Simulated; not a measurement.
Polymorphs of CdTe, each relaxed with DFT-HSE06 with PAW potentials:

A: P4_2/mmc, a = b = 4.337 Å, c = 7.864 Å, α = β = γ = 90.00°

B: P6_422, a = b = 4.5699 Å, c = 10.4202 Å, α = β = 90.00°, γ = 120.00°

C: C2/c, a = 7.464 Å, b = 4.393 Å, c = 7.522 Å, α = γ = 90.00°, β = 111.00°

D: zinc blende (F-43m), a = 6.5640 Å, b = 6.5640 Å, c = 6.5640 Å, α = 90.00°, β = 90.00°, γ = 90.00°

Task: Rank these by energy per atom at 0 K (lowest first), as HSE06 gives it.

Result: D (+0 meV/atom), B (+119 meV/atom), C (+203 meV/atom), A (+390 meV/atom)

Task: Give each one's gap.

Result: A no gap; B 0.87 eV; C 0.15 eV; D 1.50 eV.

Constructed cells (a structure type filled with these elements, in neither database checked): A; C. Not the usual ambient phase: A; B; C. All cells were relaxed under the symmetry of their starts (and spin orders); stability against distortions was not tested throughout. Scalar-relativistic: spin–orbit coupling is off unless named, which matters more the heavier the elements.

Potentials: the later of the program's two PAW sets.
